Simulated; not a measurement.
# Notes on LuGeIr

```yaml
crystal:
  lattice:
    - [6.96001, 0.00000, 0.00000]
    - [0.00000, 4.31417, 0.00000]
    - [0.00000, 0.00000, 7.39963]
  atoms:
    - { symbol: Ir, position: [0.15800, 0.25000, 0.56200] }
    - { symbol: Ir, position: [0.34200, 0.75000, 0.06200] }
    - { symbol: Ir, position: [0.65800, 0.25000, 0.93800] }
    - { symbol: Ir, position: [0.84200, 0.75000, 0.43800] }
    - { symbol: Ge, position: [0.79400, 0.25000, 0.61200] }
    - { symbol: Ge, position: [0.70600, 0.75000, 0.11200] }
    - { symbol: Ge, position: [0.29400, 0.25000, 0.88800] }
    - { symbol: Ge, position: [0.20600, 0.75000, 0.38800] }
    - { symbol: Lu, position: [0.49500, 0.25000, 0.30900] }
    - { symbol: Lu, position: [0.00500, 0.75000, 0.80900] }
    - { symbol: Lu, position: [0.99500, 0.25000, 0.19100] }
    - { symbol: Lu, position: [0.50500, 0.75000, 0.69100] }
```

Single point with r2SCAN, no spin polarisation. Cutoff 500 eV, PAW datasets, 5×8×5 Γ-centred k mesh, fermi-dirac filling (width 0.1 eV).

**Question.** How is the charge shared?

**Answer.** Bader charges in e: Lu +1.69, Ge -0.21, Ir -1.49. In the mean Lu gives up most and Ir takes most.

**Question.** Is there a gap?

**Answer.** It is a metal, with about 3.9 states/eV a cell as the mean within 0.25 eV of the Fermi level, mostly Lu d (36 %), Ir d (32 %) and Ge p (21 %).

**Question.** What does the stress say?

**Answer.** The pressure is -4.9 GPa (compression positive), so with the atoms held at these fractions the cell would first shrink. The principal stresses -7.5, -4.7, -2.6 GPa differ, so its shape would change too.

**Question.** Where is the largest force?

**Answer.** The largest is on Lu9 (and as large on other atoms): 0.14 eV/Å, components (0.08, 0.00, -0.12). It makes 12° with the line to a nearest neighbour, Ir3 at 2.97 Å, pointing towards it.

Origin: a known structure type with other elements, at an estimated volume, so it need not be a known compound.

Cost: the run behind this (12 atoms in its input) needed 7.5 min of wall time on one thread (processor not recorded). The program was a development build.
